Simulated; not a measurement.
Relaxed TiS2 (CdI2 type):

```
TiS2
1.0
    6.72118     0.00000     0.00000
   -1.68029     2.91036     0.00000
    0.00000     0.00000     5.52244
Ti S
2 4
Cartesian
  0.00000   0.00000   0.00000
  3.36059   0.00000   0.00000
  0.00000   1.94024   1.42791
  3.36059   1.94024   1.42791
  1.68029   0.97012   4.09453
  5.04088   0.97012   4.09453
```

In this cell atom 3 (S, nearest neighbour Ti at 2.409 Å; its periodic images, 3.4 Å or more away, move with it) is moved by s along Cartesian x, unit vector (1.000, 0.000, 0.000); all other atoms and the cell stay fixed.

The numbers are results of PBE-D3(BJ) (plane waves to 420 eV, PAW, scalar-relativistic), not measurements. k mesh 13×13×7 (Γ-centred), Fermi-Dirac smearing 0.05 eV. E stands for the smeared free energy. With partly filled bands, energies and forces of such displacements shift with the k mesh and the smearing. At this level the bands of TiS2 touch or barely overlap. TiS2 is run without spin polarisation. TiS2 was relaxed with its symmetry unable to fall. ΔE is measured from the undisplaced structure. The last digit holds for this mesh only.

```tsv
s (Å)	ΔE (meV/cell)
-0.240	193.3
-0.192	123.3
-0.144	69.2
-0.096	30.8
-0.048	7.7
0.000	0.0
0.048	7.7
0.096	30.9
0.144	69.8
0.192	124.9
0.240	196.4
```

Q: What force constant k = d²E/ds² at s = 0 does the table give?

A: 6.7 eV/Å². It is the second difference of the nearest points, corrected with the next pair.

Q: With k = 6.67 eV/Å² from the forces, is the well harmonic out to s = 0.240 Å?

A: ½ks² = 192 meV/cell against the computed 196 meV/cell, so the well is close to harmonic there.

(For displaced atoms, the force is minus the slope of the energy, and its curvature is a force constant, which sets phonon frequencies.)
